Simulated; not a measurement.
Task: LaSi2 in space group I4_1/amd (No. 141; La on 4b, Si on 8e) is relaxed with r²SCAN in a plane-wave PAW code. What lattice parameters of the conventional cell result?

Result: a = 4.373 Å, c = 13.713 Å.

Task: Give the free coordinates with the occupied sites.

Result: In one choice of origin and axes:

```json
[
 {"atom": "La", "site": "4b", "symmetry": "-4m2", "x": "0.0000", "y": "0.0000", "z": "0.5000"},
 {"atom": "Si", "site": "8e", "symmetry": "2mm.", "x": "0.0000", "y": "0.0000", "z": "0.0851"}
]
```

Task: Is it a metal or does it have a gap at this level?

Result: No gap at this level.

The workflow started from a Materials Project entry (that database holds measured and hypothetical structures alike); the Crystallography Open Database files this formula in space group No. 141, but the cells were not matched. Whether it is the stable phase at ambient conditions was not checked. Symmetry was held in the r²SCAN relaxation; whether a distortion lowers the energy is not shown. Scalar-relativistic: spin–orbit coupling is off unless named, which matters more the heavier the elements.

Potentials: the earlier of the program's two PAW sets.
